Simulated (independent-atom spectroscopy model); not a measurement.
Simulated for a thin foil from relativistic binary-encounter-Bethe cross sections with tabulated yields, Coster-Kronig feeding and branching; no absorption or detector response. Only a fixed set of main lines is modelled (Kα, Kβ; from Sc Lℓ, Lη, Lα, Lβ1-4,6,15, Lγ1-3; from Gd Mα and Mβ, which are rough), and Siegbahn partners within 80 eV are merged at their weighted mean. Lines under 0.5 % are left out. Conditions: 120 keV beam, spectrum up to 10 keV.

Q: Every element of the compound shows at least one peak. Which elements are present, and in what ratio?

```
energy (keV)  relative intensity
       0.525               100.0
       0.556                 5.6
       0.568                 1.6
       0.637                42.0
       0.648                13.0
       0.720                 2.6
       1.239                38.9
       1.272                15.1
       5.546                 2.4
       5.895                61.5
       6.269                56.4
       6.284                0.67
       6.490                 8.2
       6.940                 4.8
       6.977                24.8
       7.097                 6.8
       7.116                0.55
       7.367                 9.5
       8.105                 4.3
       8.413                 2.8
```

In this model the signal per atom, relative to the largest, is 0.542 for the peak at 0.525, 1.00 for the peak at 5.895, 0.916 for the peak at 6.269.

A: TbMnO₃. Assignments: 0.525 O Kα1,2, 0.556 Mn Lℓ, 0.568 Mn Lη, 0.637 Mn Lα1,2, 0.648 Mn Lβ1, 0.720 Mn Lβ3,4, 1.239 Tb Mα1,2, 1.272 Tb Mβ, 5.546 Tb Lℓ, 5.895 Mn Kα1,2, 6.269 Tb Lα1,2, 6.284 Tb Lη, 6.490 Mn Kβ1,3, 6.940 Tb Lβ4, 6.977 Tb Lβ1, 7.097 Tb Lβ3, 7.116 Tb Lβ6, 7.367 Tb Lβ2,15, 8.105 Tb Lγ1, 8.413 Tb Lγ2,3. Intensity over signal per atom gives O 100.0/0.542 ≈ 180, Mn 61.5/1.00 ≈ 62, Tb 56.4/0.916 ≈ 62, in the ratio 3 : 1 : 1.
